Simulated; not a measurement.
A run. Input:

Input:
```yaml
crystal:
  lattice:
    - [2.9075604796, 0.0, 0.0]
    - [0.0, 2.9075604796, 0.0]
    - [0.0, 0.0, 2.9075604796]
  atoms:
    - { symbol: Zn, position: [0.5, 0.5, 0.5] }
    - { symbol: Cu, position: [0.0, 0.0, 0.0] }
kpoints:
  mp_grid: { grid: [14, 14, 14] }
hamiltonian:
  xc: pbesol
  pseudopotentials: { paw: { folder: ./paw }, kind: paw }
scf:
  occupations: { method: fermi_dirac, width: 0.1 }
phonons:
  method: dfpt
  response_accuracy: low
  eigenvectors: true
  rigid_motions: translations
```

Output (shortened):

```
Pseudopotential: Zn, paw, valence charge 12
Pseudopotential: Cu, paw, valence charge 19
Functional definition: PBEsol
Crystal: 2 atoms, lattice volume = 24.580 Å³
Basis set: ecut = 420 eV, 461 PW (Γ), exchange–correlation on 40×40×40 points (8 copies of the dense FFT grid, shifted against one another)
Bands: 20, of which v1, the nominal top of the filled ones, is band 16 counted from 1 (15 counted from 0)
Symmetry: 48 space group operations
k-points: 288 of 2744 (irreducible under 8 space group operations, time reversal used)
SCF iter   1: F=—  HF=-9872.104590 eV  |F-HF|=—  |Δ(HF+E_count)|=         —  Δρ=3.14e-1  dr2=1.59e1  ethr=3.10e-3  ⟨swp⟩=5.1  Hψ=27745  notcnv=0
preconditioner: auto → none
SCF iter   2: F=—  HF=-9870.640378 eV  |F-HF|=—  |Δ(HF+E_count)|=    1.46e0  Δρ=1.66e-1  dr2=4.92e0  ethr=3.10e-3  ⟨swp⟩=2.0  Hψ=10892  notcnv=0  defer=10
SCF iter   3: F=—  HF=-9869.984246 eV  |F-HF|=—  |Δ(HF+E_count)|=   6.56e-1  Δρ=5.11e-2  dr2=4.25e-1  ethr=3.10e-3  ⟨swp⟩=2.0  Hψ=9037  notcnv=0  defer=11
SCF iter   4: F=—  HF=-9869.907258 eV  |F-HF|=—  |Δ(HF+E_count)|=   7.70e-2  Δρ=1.23e-2  dr2=2.83e-2  ethr=1.37e-3  ⟨swp⟩=2.8  Hψ=11877  notcnv=0  defer=26
SCF iter   5: F=—  HF=-9869.901443 eV  |F-HF|=—  |Δ(HF+E_count)|=   5.81e-3  Δρ=3.90e-3  dr2=2.88e-3  ethr=9.13e-5  ⟨swp⟩=2.0  Hψ=10114  notcnv=0  defer=26
SCF iter   6: F=—  HF=-9869.901871 eV  |F-HF|=—  |Δ(HF+E_count)|=   4.29e-4  Δρ=2.99e-3  dr2=1.57e-3  ethr=9.29e-6  ⟨swp⟩=2.2  Hψ=9794  notcnv=0  defer=26
SCF iter   7: F=—  HF=-9869.901648 eV  |F-HF|=—  |Δ(HF+E_count)|=   2.23e-4  Δρ=1.24e-3  dr2=2.71e-4  ethr=5.06e-6  ⟨swp⟩=1.0  Hψ=5744  notcnv=0  defer=26
SCF iter   8: F=—  HF=-9869.901602 eV  |F-HF|=—  |Δ(HF+E_count)|=   4.62e-5  Δρ=1.52e-4  dr2=4.06e-6  ethr=8.74e-7  ⟨swp⟩=1.5  Hψ=5935  notcnv=0  defer=26
SCF iter  11: F=-9869.901604 eV  HF=-9869.901604 eV  |F-HF|=3.64e-12  |Δ(HF+E_count)|=  4.91e-11  Δρ=7.79e-8  dr2=1.03e-12  ethr=1.00e-12  ⟨swp⟩=4.9  Hψ=29067  notcnv=0
the search or the solves at the SCF's close seem to have found levels that the self-consistency loop had missed (the run counts 2) …
SCF 1 converged in 11 iterations: F = -9869.901604 eV  dr2 = 1.03e-12
DFPT response loops at Γ: preconditioner auto → Kerker (q_TF=auto, 2.836 Å⁻¹) (partly filled bands, converged f_vac=0.000) …
SCF converged after 11 iterations
Free energy (F): -9869.901604 eV
Harris-Foulkes:  -9869.901604 eV  (|F-HF|=3.64e-12)
Internal energy: -9869.887624 eV  (E = F + TS)
E sigma→0 (E₀):  -9869.894614 eV
Entropy (-TS):   -0.013980 eV (-6.990 meV/atom)
Fermi energy:    14.832010 eV
--- Per-component energies (eV) ---
  E_band       = -309.473930
  E_kinetic    = 411.638934
  E_local      = -6374.646940  (includes V_loc(G=0)·N_el)
  E_nonlocal   = 1708.381882
  E_hartree    = 2621.226380
  E_xc         = -147.899353
  E_vxc        = -142.305800  (∫ρ·V_xc dr)
  E_paw        = -3636.027194  (= ΣΔE_a)
  E_vpaw       = -1154.995322  (= ΣTr[D̂ρ^β])
  E_aug_tail   = 0.000596  (compensation charges beyond the density's cutoff)
  E_ewald      = -4453.565488
  E_core_change = 1.003558  (= ΣΔE_core)
  E_smearing   = -0.013980  (= −TS)
  E_closure    =  0.000000  (closes the sum)
  Σ components = -9869.901604   (vs F -9869.901604, Δ=0.00e0)
  [band-id]    e_kinetic+e_local+e_nonlocal+2·e_hartree+e_vxc+e_vpaw+e_augmentation_tail = -309.473891   (vs E_band -309.473930, Δ=3.91e-5)
--- Band table (eV; the first three rows and the last of 288) ---
  k-point 0: bands = ["-97.9441", "-55.4641", "-55.4641", "-55.4641", "4.1193", "6.8829", "6.8829", "7.6510", "7.6510", "7.6510", "11.1594", "11.1594", "12.0562", "12.0562", "12.0562", "21.1011", "21.1011", "21.1011", "26.2961", "26.2961"]
  k-point 1: bands = ["-97.9441", "-55.4647", "-55.4641", "-55.4641", "4.2145", "6.8953", "6.9043", "7.6423", "7.6423", "7.6558", "11.1522", "11.1684", "12.0214", "12.0214", "12.0517", "20.2177", "21.2488", "21.2488", "26.3439", "26.8063"]
  k-point 2: bands = ["-97.9440", "-55.4664", "-55.4640", "-55.4640", "4.4970", "6.9303", "6.9664", "7.6180", "7.6180", "7.6691", "11.1316", "11.1881", "11.9272", "11.9272", "12.0391", "18.4819", "21.6808", "21.6808", "26.4889", "27.1687"]
  k-point 287: bands = ["-97.9421", "-55.4740", "-55.4740", "-55.4740", "7.0150", "7.0150", "7.0150", "7.9869", "7.9869", "10.3567", "10.3567", "10.3567", "12.3281", "12.3281", "18.9004", "19.2120", "19.2120", "19.2120", "19.4520", "19.4520"]
--- Phonons (Γ-DFPT): 2 representative perturbations + reference, on 288 of 2744 k-points (Σ response iterations 8) ---
  ASR residual: 1.166e-4 → 0.000e0 eV/Å²; symmetrization residual: 2.908e-5 eV/Å²
  ASR residual per site (eV/Å²): 1.17e-4 2.59e-5
  Γ frequencies (cm⁻¹): 0.00 0.00 0.00 210.99 210.99 210.99
  non-analytic LO–TO correction: not included (Born effective charges unavailable; polar crystals: no LO–TO splitting at Γ)
```

Cost: about 40 core-seconds (a rough figure) on shared cores.

Space group Pm-3m (CsCl type). The PBEsol relaxation kept the symmetry of its start. The run is not spin-polarised. As this level gives no gap, phonon frequencies hold no LO–TO term and depend on the k-mesh and smearing (Fermi–Dirac, 0.1 eV here).

Potentials: the earlier of the program's two PAW sets. The files were generated under PBE; for other functionals the program regenerates the frozen cores, and for LDA and PBEsol the local potential too.

The program is a plane-wave DFT code.
